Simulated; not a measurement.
## K$_{2}$Sn$_{2}$O$_{3}$, first-principles data

K2Sn2O3:
```cif
data_K4O6Sn4
_chemical_formula_sum 'K4 Sn4 O6'
_space_group_name_H-M_alt 'P 1'
_space_group_IT_number 1
_cell_length_a 7.24022
_cell_length_b 7.24022
_cell_length_c 7.24022
_cell_angle_alpha 109.471
_cell_angle_beta 109.471
_cell_angle_gamma 109.471
loop_
_space_group_symop_operation_xyz
  'x, y, z'
loop_
_atom_site_label
_atom_site_type_symbol
_atom_site_fract_x
_atom_site_fract_y
_atom_site_fract_z
_atom_site_occupancy
K1 K 0.01835 0.50000 0.00000 1
K2 K 0.00000 0.01835 0.50000 1
K3 K 0.48165 0.48165 0.48165 1
K4 K 0.50000 0.00000 0.01835 1
Sn1 Sn 0.01020 0.01020 0.01020 1
Sn2 Sn 0.50000 0.00000 0.48980 1
Sn3 Sn 0.48980 0.50000 0.00000 1
Sn4 Sn 0.00000 0.48980 0.50000 1
O1 O 0.98330 0.25000 0.23330 1
O2 O 0.51670 0.75000 0.26670 1
O3 O 0.23330 0.98330 0.25000 1
O4 O 0.26670 0.51670 0.75000 1
O5 O 0.25000 0.23330 0.98330 1
O6 O 0.75000 0.26670 0.51670 1
```

Space group I2_13 (No. 199); conventional cell a = b = c = 8.3603 Å, α = β = γ = 90.00°.

Method: DFT-r²SCAN with PAW potentials. The cell and atoms are relaxed at this level. Other levels are named where they apply.

### Cell and energy

```
Quantity                                                        Value
-----------------------------------------------------  --------------
Volume per atom                                              20.87 Å³
Density                                                    4.13 g/cm³
Formation energy from the elements (no fitted shifts)  -1571 meV/atom
```

### Electronic structure

```
Property                                                                                          Result
----------------------------------------  --------------------------------------------------------------
Band gap                                                                              1.50 eV (indirect)
Valence-band maximum                                                                                at H
Conduction-band minimum                   on the Γ–H line, 84 % of the way from Γ (6 equivalent valleys)
Smallest direct gap on the standard path                                                         1.54 eV
Electron effective mass                                            0.48, 0.54, 1.8 mₑ (principal values)
Hole effective mass                                                                  0.25 mₑ (isotropic)
HSE06 gap on the r²SCAN cell                                                                     1.86 eV
Gap with spin–orbit coupling                                                                     1.39 eV
```

### Mechanics

```
Item                                  Result
----------------------------------  --------
Bulk modulus (Birch–Murnaghan fit)  261 kbar
Pressure derivative B′                   5.6
```

### Charges

```
Item                                  Value
-------------  ----------------------------
Bader charges  K +0.82, Sn +1.25, O -1.38 e
```

The first step of the workflow began from a Materials Project structure, measured or hypothetical; the Crystallography Open Database copy checked does not list it. COD files the formula under space group No. 166. Whether it is the stable phase at ambient conditions was not checked. The cell was relaxed with r²SCAN under the symmetry of its start; whether a distortion lowers the energy is not shown. The references are the lowest solids computed at this level, not always the standard phases (solids in place of the gases). Scalar-relativistic: spin–orbit coupling is off unless named, which matters more the heavier the elements.

Potentials: the earlier of the program's two PAW sets. The files were generated under PBE; for other functionals the program regenerates the frozen cores, and for LDA and PBEsol the local potential too.
